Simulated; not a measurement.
## Two inputs for BaZrO₃

Cell: an entry of the Crystallography Open Database (COD), whose atoms a relaxation with PBE at fixed cell left in place.

```cif
data_structure
_symmetry_space_group_name_H-M 'P 1'
_symmetry_Int_Tables_number 1
_cell_length_a 4.1913
_cell_length_b 4.1913
_cell_length_c 4.1913
_cell_angle_alpha 90.000
_cell_angle_beta 90.000
_cell_angle_gamma 90.000
_cell_volume 73.63
loop_
_atom_site_label
_atom_site_type_symbol
_atom_site_fract_x
_atom_site_fract_y
_atom_site_fract_z
_atom_site_occupancy
Ba1 Ba 0.00000 0.00000 0.00000 1
Zr2 Zr 0.50000 0.50000 0.50000 1
O3 O 0.00000 0.50000 0.50000 1
O4 O 0.50000 0.00000 0.50000 1
O5 O 0.50000 0.50000 0.00000 1
```

Sites (sets of like atoms) are named by element and the number of their first atom in this list.

Reference run. The numbers come from a DFT calculation (PBE, plane waves and PAW (field gradients read without the response of the frozen cores, which leaves them typically 4 to 6 % off), scalar-relativistic, 420 eV cutoff, Γ-centred 5×5×5 k-points, Fermi–Dirac smearing 0.02 eV).

Question: The input is changed as follows: `kpoints.mp_grid.grid`: [5, 5, 5] → [8, 8, 8]; `scf.initial_density.chi_scale`: not typed → 0.3; `hamiltonian.dispersion`: not typed → d3bj. What happens to V_zz (10²¹ V/m²) and η?

Answer: 

```tsv
site	atom	V_zz reference	η reference	V_zz changed	η changed
O	3	-1.30	0.00	-1.28	0.00
```

No V_zz moves by more than 0.02. In per cent, |V_zz| changes by -1 on O (all sites that start above 0.5). Sites without a gradient aren't listed. The dispersion term itself leaves the density as it is.

On the reference run: Without spin–orbit coupling (the program notes it for Zr) the gradients can shift by some per cent, and by up to a factor of two, as the program warns.

Cost: of two timed runs behind this (inputs of 5 atoms), the shorter took 1.4 s of wall time and the longer 4.3 s, on one thread of AMD EPYC 9R14 (Zen 4). Launch command: `dft run input.yaml --threads 1 --pin off --max-ram 3072MiB --backend cpu --events-out ev --progress --plain --runs-dir out`. The hosts were shared with other jobs. The program was a development build.
